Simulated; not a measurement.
The cell is COD entry 1527406, as deposited and not checked against the literature; nothing was relaxed.

CmBi: DFT, PBE, PAW with the program's default frozen-core files, scalar-relativistic.

```yaml
crystal:
  lattice:
    - [0.0, 3.164, 3.164]
    - [3.164, 0.0, 3.164]
    - [3.164, 3.164, 0.0]
  atoms:
    - { symbol: Cm, position: [0.5, 0.5, 0.5], spin: 7.0 }
    - { symbol: Bi, position: [0.0, 0.0, 0.0] }
magnetization:
  spin_polarized: true
kpoints:
  mp_grid: { grid: [9, 9, 9] }
  band_path:
    path:
      - [0.0, 0.0, 0.0]
      - [0.5, 0.0, 0.5]
      - [0.625, 0.25, 0.625]
      - [0.375, 0.375, 0.75]
      - [0.0, 0.0, 0.0]
      - [0.5, 0.5, 0.5]
      - [0.5, 0.25, 0.75]
      - [0.5, 0.0, 0.5]
    npoints: 8
scf:
  occupations: { method: fermi_dirac, width: 0.03 }
hamiltonian:
  xc: pbe
  pseudopotentials: { kind: paw }
output:
  forces: true
  stress: true
  eigenvalues: true
  efg: { contact_densities: true }
  populations: true
  bader: true
  dos: { projected: true, de: 0.2, e_range: [-14, 8] }
```

Output:

```
Cm: projections on atomic orbitals take those of the free atom [Xe 4f14 5d10] 5f7 6s2 6p6 6d1 7s2, of charge +0.00 (hamiltonian.pseudopotentials.projection_atoms); the dataset's partial waves leave at most 1.5e-4 of an orbital's norm unspanned inside its sphere
Bi, Cm: output.efg is read without spin–orbit coupling, which moves field gradients at and beside such atoms by some per cent and up to a factor of two; PAW files take it under magnetization.noncollinear and magnetization.spin_orbit
Engine: dft
Pseudopotentials: kind: paw
Pseudopotential: Cm, paw, valence charge 18, recommended cutoff 420 eV (normal)
Pseudopotential: Bi, paw, valence charge 15, recommended cutoff 420 eV (normal)
Functional definition: PBE
  parameter kappa = 0.804
  parameter beta = 0.06672455060314922
  exchange = pbe_x(kappa = kappa, mu = beta*pi^2/3)
  correlation = pbe_c(beta = beta)
Crystal: 2 atoms, lattice volume = 63.349 Å³
Basis set: ecut = 420 eV, 1243 PW (Γ), exchange–correlation on 60×60×60 points (8 copies of the dense FFT grid, shifted against one another)
Bands: 24, of which v1, the nominal top of the filled ones, is band 17 counted from 1 (16 counted from 0)
Symmetry: 48 space group operations
Space group: Fm-3m (ITA 225), of the structure as read, at distance tolerance 4.0e-5 Å
Magnetic group: BNS 225.116 (UNI 1618), of the structure as read, at distance tolerance 4.0e-5 Å
k-points: 35 of 729
Non-local potential: Cm, projectors of the file, l = 0: 3, l = 1: 2, l = 2: 2, l = 3: 3
Non-local potential: Bi, projectors of the file, l = 0: 2, l = 1: 2, l = 2: 2, l = 3: 2
PAW form: soft (Blöchl's): semilocal exchange-correlation on the pseudo side does not see the compensation charge
PAW one-centre angular grid: Cm, 590 points (default); XC on 64 Gauss nodes
PAW one-centre angular grid: Bi, 590 points (default); XC on 64 Gauss nodes
Initial density: superposition of atomic densities (chi_scale 0.1, normalization cell)
Starting moments: Σ|m| = 7 μB on 1 of 2 sites
Initial wavefunctions: pseudopotential atomic-orbital guess
Functional: x = pbe(κ = 0.804, μ = 0.2195149727645171), c = pbe(β = 0.06672455060314922)
iter 1 solved again at ethr=1.23e-3 eV; its pass at ethr=3.10e-3 eV (dr2=4.06e-1 eV) is discarded
SCF iter   1: F=—  HF=-28592.331690 eV  |F-HF|=—  |Δ(HF+E_count)|=         —  Δρ=1.27e-2 (↑1.02e-2 ↓1.27e-2)  dr2=4.05e-1  dr2_m=6.89e-3  M=6.978 μB ∫|m|=7.082 μB  β_m=0.30  ethr=1.23e-3  ⟨swp⟩=1.0  Hψ=8722  notcnv=0
Mixer restart at iter 1: flushing history
preconditioner: auto → Kerker (q_TF=auto, 2.447 Å⁻¹)  [metal: Δε(μ)=0.048 eV  Ē_g=15.041 eV  σ=0.030 eV  W_gap=0.36  n_scr=14 (ndim 8)  ℏωp=26.0 eV  f_vac=0.000  D(μ)=0.37/eV (n_scr^D=0)]
spin=Collinear: Kerker preconditioning applied to the charge; magnetization (m = ρ↑ − ρ↓) channel mixes plain (no charge-response kernel on spin).
SCF iter   2: F=—  HF=-28592.303899 eV  |F-HF|=—  |Δ(HF+E_count)|=   2.78e-2  Δρ=9.85e-3 (↑8.00e-3 ↓9.85e-3)  dr2=2.52e-1  dr2_m=3.99e-3  M=6.977 μB ∫|m|=7.093 μB  β_m=0.65  ethr=1.23e-3  ⟨swp⟩=1.1  Hψ=1686  notcnv=0
SCF iter   3: F=—  HF=-28592.271069 eV  |F-HF|=—  |Δ(HF+E_count)|=   3.28e-2  Δρ=1.90e-3 (↑1.24e-3 ↓1.90e-3)  dr2=4.64e-3  dr2_m=3.04e-4  M=6.978 μB ∫|m|=7.129 μB  β_m=0.82  ethr=7.63e-4  ⟨swp⟩=2.3  Hψ=2775  notcnv=0
SCF iter   4: F=—  HF=-28592.277428 eV  |F-HF|=—  |Δ(HF+E_count)|=         —  Δρ=1.14e-3 (↑5.11e-4 ↓1.14e-3)  dr2=1.84e-3  dr2_m=7.22e-5  M=6.978 μB ∫|m|=7.123 μB  β_m=0.82  ethr=1.41e-5  ⟨swp⟩=2.1  Hψ=3186  notcnv=0
Mixer restart at iter 4: flushing history
SCF iter   5: F=—  HF=-28592.278563 eV  |F-HF|=—  |Δ(HF+E_count)|=   1.14e-3  Δρ=5.83e-4 (↑4.67e-4 ↓5.83e-4)  dr2=2.64e-4  dr2_m=1.25e-4  M=6.978 μB ∫|m|=7.120 μB  β_m=0.91  ethr=5.57e-6  ⟨swp⟩=2.0  Hψ=2999  notcnv=0
SCF iter   6: F=—  HF=-28592.278661 eV  |F-HF|=—  |Δ(HF+E_count)|=   9.76e-5  Δρ=2.94e-4 (↑1.26e-4 ↓2.94e-4)  dr2=1.78e-4  dr2_m=6.10e-6  M=6.978 μB ∫|m|=7.120 μB  β_m=0.96  ethr=8.01e-7  ⟨swp⟩=2.1  Hψ=2564  notcnv=0
SCF iter   7: F=—  HF=-28592.278668 eV  |F-HF|=—  |Δ(HF+E_count)|=   7.04e-6  Δρ=8.66e-5 (↑7.27e-5 ↓8.66e-5)  dr2=1.31e-5  dr2_m=6.93e-8  M=6.978 μB ∫|m|=7.119 μB  β_m=0.98  ethr=5.40e-7  ⟨swp⟩=2.0  Hψ=2835  notcnv=0
SCF iter   8: F=—  HF=-28592.278681 eV  |F-HF|=—  |Δ(HF+E_count)|=   1.26e-5  Δρ=2.16e-5 (↑1.67e-5 ↓2.16e-5)  dr2=1.34e-6  dr2_m=4.34e-8  M=6.978 μB ∫|m|=7.120 μB  β_m=0.99  ethr=3.98e-8  ⟨swp⟩=2.1  Hψ=2760  notcnv=0
SCF iter   9: F=—  HF=-28592.278681 eV  |F-HF|=—  |Δ(HF+E_count)|=   3.87e-7  Δρ=4.75e-6 (↑3.98e-6 ↓4.75e-6)  dr2=5.99e-8  dr2_m=2.43e-9  M=6.978 μB ∫|m|=7.120 μB  β_m=0.99  ethr=4.06e-9  ⟨swp⟩=2.0  Hψ=2140  notcnv=0
SCF iter  10: F=-28592.278681 eV  HF=-28592.278681 eV  |F-HF|=8.40e-10  |Δ(HF+E_count)|=   2.54e-8  Δρ=8.02e-7 (↑8.02e-7 ↓8.00e-7)  dr2=1.75e-9  dr2_m=1.87e-11  M=6.978 μB ∫|m|=7.120 μB  ethr=1.81e-10  ⟨swp⟩=2.7  Hψ=5561  notcnv=0
SCF 1 converged in 10 iterations: F = -28592.278681 eV  dr2 = 1.75e-9
  greatest PAW one-centre occupation: 0.994 electrons in one spin orbital (limit 2), on the Cm atom at site 0 (counted from 0), in its partial waves of l = 0
the search or the solves at the SCF's close seem to have found levels that the self-consistency loop had missed (the run counts 4). By its estimate they hold under 1e-12 electrons; where the run keeps them, the occupations were computed again with them
NSCF: frozen V_eff on 57 k-points
SCF converged after 10 iterations
Magnetization: 6.9783 μB (19.9891 up, 13.0109 down)
Absolute magnetization: 7.1214 μB (∫|ρ↑−ρ↓|, with the PAW one-centre terms)
Spin contamination: 0.0379 ħ² per cell (⟨S²⟩ above its minimum at these occupations)
Per-site moments (μB) at R_I (Å): [(6.779510989073815, 1.3051500000000003), (-0.06252086334902861, 1.3051500000000003)]
Free energy (F): -28592.278681 eV
Harris-Foulkes:  -28592.278681 eV  (|F-HF|=8.40e-10)
Internal energy: -28592.277691 eV  (E = F + TS)
E sigma→0 (E₀):  -28592.278186 eV
Entropy (-TS):   -0.000990 eV (-0.495 meV/atom)
Fermi energy:    12.941499 eV
--- Per-component energies (eV) ---
  E_band       = -75.699738
  E_kinetic    = 661.906026
  E_local      = -3351.732237  (includes V_loc(G=0)·N_el)
  E_nonlocal   = 1341.510654
  E_hartree    = 1187.742058
  E_xc         = -326.933505
  E_vxc        = -336.341156  (∫ρ·V_xc dr)
  E_paw        = -24571.367312  (= ΣΔE_a)
  E_vpaw       = -766.526835  (= ΣTr[D̂ρ^β])
  E_aug_tail   = -0.000440  (compensation charges beyond the density's cutoff)
  E_ewald      = -3533.402935
  E_smearing   = -0.000990  (= −TS)
  E_closure    = 0.000000  (closes the sum)
  Σ components = -28592.278681   (vs F -28592.278681, Δ=0.00e0)
--- Forces (eV/Å), atoms counted from 1 ---
  atom   1  Cm     0.00000000     0.00000000     0.00000000
  atom   2  Bi    -0.00000000     0.00000000    -0.00000000
  max |Σ_I F_I| component: 6.80e-29 eV/Å
--- Stress (GPa, compression-positive) ---
        3.381234      -0.000000      -0.000000
       -0.000000       3.381234      -0.000000
        0.000000       0.000000       3.381234
  P = ⅓ Tr σ = 3.3812 GPa (33.812 kbar)
--- PAW observables at the nuclei: V_zz in 10²¹ V/m², potentials from the cell's mean, atoms counted from 1 ---
  atom   1  Cm V_zz =    +0.000000   η = 0.0000   by run symmetry: forbidden
            electrostatic potential = -22897.736357 V   contact ρ = 50286678.062645 e/Å³   contact ρ_s (e/Å³): all electrons -10.875778, valence +106.236787
  atom   2  Bi V_zz =    +0.000000   η = 0.0000   by run symmetry: forbidden
            electrostatic potential = -17835.374935 V   contact ρ = 17905970.720315 e/Å³   contact ρ_s (e/Å³): all electrons -3.977548, valence -3.866171
--- Band table (eV; the first three rows and the last of 70) ---
  k-point 0 ↑: bands = ["-39.2113", "-9.1848", "-9.1848", "-9.1443", "-9.1443", "-9.1443", "-9.1232", "-9.1232", "-9.1232", "1.4884", "9.4360", "9.4360", "9.4360", "9.5978", "9.7299", "9.7299", "9.7299", "13.7458", "13.7458", "13.7458", "14.2338", "14.2338", "14.2338", "14.7027"]
  k-point 1 ↑: bands = ["-39.2110", "-9.3210", "-9.3210", "-9.2004", "-9.1236", "-9.1236", "-9.0866", "-9.0038", "-9.0038", "1.6207", "9.3981", "9.4526", "9.4526", "9.6057", "9.7174", "9.7174", "9.7306", "12.4091", "13.0598", "13.0598", "14.0506", "14.0506", "14.0678", "15.9312"]
  k-point 2 ↑: bands = ["-39.2105", "-9.4552", "-9.4552", "-9.2782", "-9.1200", "-9.1200", "-9.0572", "-8.8629", "-8.8629", "1.9812", "9.2502", "9.5038", "9.5038", "9.6259", "9.6885", "9.6885", "9.7324", "10.8929", "12.0583", "12.0583", "14.2260", "14.4688", "14.4688", "17.5289"]
  k-point 34 ↓: bands = ["-35.4652", "-9.2383", "-9.1980", "-9.1368", "-9.1325", "-9.1212", "-6.5663", "-6.5401", "-6.4399", "2.6506", "10.2071", "11.0648", "11.0731", "13.3423", "13.3881", "13.4802", "13.4822", "13.5678", "13.6104", "13.7368", "15.9268", "16.0640", "16.9152", "18.0187"]
--- Löwdin populations: 2 sites ---
  site symbol       q [e]    m [muB]
     0     Cm     17.7952     7.1033
     1     Bi     15.1664    -0.1325
  spilling = 0.001166 (of n_electrons = 33.000000)
--- Bader charges: 2 sites ---
  site symbol  charge [e]  shift [e]    m [muB]
     0     Cm      1.2714     0.0000     6.9477
     1     Bi     -1.2714     0.0000     0.0305
  estimated error of the sums over rays = 6.3e-4 e
```

populations.tsv:

```
# site	symbol	l	j	q_up	q_dn
# orbitals = lowdin
# n_electrons = 33.000000
# spilling = 0.001166
# projection_atom_Cm: [Xe 4f14 5d10] 5f7 6s2 6p6 6d1 7s2
0	Cm	0_6S	-	0.983647	0.986377
0	Cm	0_7S	-	0.258403	0.233150
0	Cm	1_6P	-	2.988867	2.984421
0	Cm	2_6D	-	1.243121	0.921202
0	Cm	3_5F	-	6.975201	0.220761
1	Bi	0_6S	-	0.800734	0.806371
1	Bi	1_6P	-	1.723444	1.851878
1	Bi	2_5D	-	4.992774	4.991155
```

bader_charges.tsv:

```
# site	symbol	x_ang	y_ang	z_ang	partial_charge_e	electrons	volume_ang3	relative_density_drop	shared_charge_e	partial_wave_shift_e	spin_moment_mub
# quadrature_error_electrons = 6.3e-4
0	Cm	3.1640	3.1640	3.1640	1.27141	94.72859	23.79	-	1.27141	0.00000	6.94775
1	Bi	0.0000	0.0000	0.0000	-1.27141	84.27141	39.55	-	-1.27141	0.00000	0.03054
```

Where the f shell is localised, expect the real compound to differ from this run without U.

Runs of this kind can end on a higher state of the open shell or of the magnetic order, so this needn't be the ground state of the method.

The run behind this (2 atoms in its input) needed 16 s (wall time) on one thread (processor not recorded). The program was a development build.
